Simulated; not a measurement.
## Pa₂Te in the antifluorite structure

Computed with an electronic-structure code (plane waves, PAW, 420 eV cutoff): PBEsol, scalar-relativistic, collinear spin, Γ-centred 8×8×8 mesh, 0.05 eV Gaussian smearing. The datasets are the program's generated set soft_2.

```
CELL_PARAMETERS angstrom
0.00000 3.50693 3.50693
3.50693 0.00000 3.50693
3.50693 3.50693 0.00000
ATOMIC_POSITIONS crystal
Pa 0.25000 0.25000 0.25000
Pa 0.75000 0.75000 0.75000
Te 0.00000 0.00000 0.00000
```

The cell came from substitution into a structure type; whether the compound takes it is for experiment to say.

Magnetic state: non-magnetic, site spin moments none.

The cell is relaxed to zero pressure at this level.

Path: Γ–X–U | K–Γ–L–W–X, with Γ = (0.000, 0.000, 0.000), X = (0.500, 0.000, 0.500), U = (0.625, 0.250, 0.625), K = (0.375, 0.375, 0.750), L = (0.500, 0.500, 0.500), W = (0.500, 0.250, 0.750) in reciprocal vectors of the calculation's cell.

Problem. Is it a metal or an insulator, and if it has a gap, where are the band edges on this path?

Solution. A metal: bands cross the Fermi level.

Bands as a text map, energy in eV from the Fermi level (dashes), each leg drawn with the same width, + spin up, o spin down, # both:
```
  4.86 |###   #     #       # ###      ###         #    
  4.57 |   ##        #    #  ## #  #  #           #     
  4.29 |  #  #        ##   #     #  #            #      
  4.00 | #   #          # # #        #        ###       
  3.71 |                  ## #   ## #       ##          
  3.43 |  #   #          # # #       #    ## ####       
  3.14 |   ##            #  #      #     ####    #      
  2.86 |       ########## ##      # ##### ####    ######
  2.57 |   #        #### ## #      # #######  ######    
  2.29 |         ########   #     ##    ##  ##  ##  ##  
  2.00 |### # ####       # # #####  #     ##############
  1.71 |     #           #           #######            
  1.43 |     ###############        ##   ###############
  1.14 |############################        ############
  0.86 |################################################
  0.57 |################################################
  0.29 |################# ##############################
  0.00 |----##-------#######--------###############-----
 -0.29 |    # ############            ##################
 -0.57 |   # #       ###  ##       ################     
 -0.86 |    #    ####      ##        #  #         ####  
 -1.14 |  ## ######               # #    ##   ##### ####
 -1.43 | ## #########    #####   # #       ###     #####
 -1.71 |####         ####   #######                     
 -2.00 |##                    ###                       
 -2.29 |                                                
 -2.57 |                                                
 -2.86 |                                                
        Γ      X      UK       Γ       L       W       X
```

Spin–orbit coupling, which matters for such heavy elements, is left out. The starting moments died out; a magnetic state reached from other starts isn't excluded.

Run time: the run behind this (3 atoms in its input, 3 SCF iterations) took 25 s on 4 threads (processor not recorded). The program was a development build.
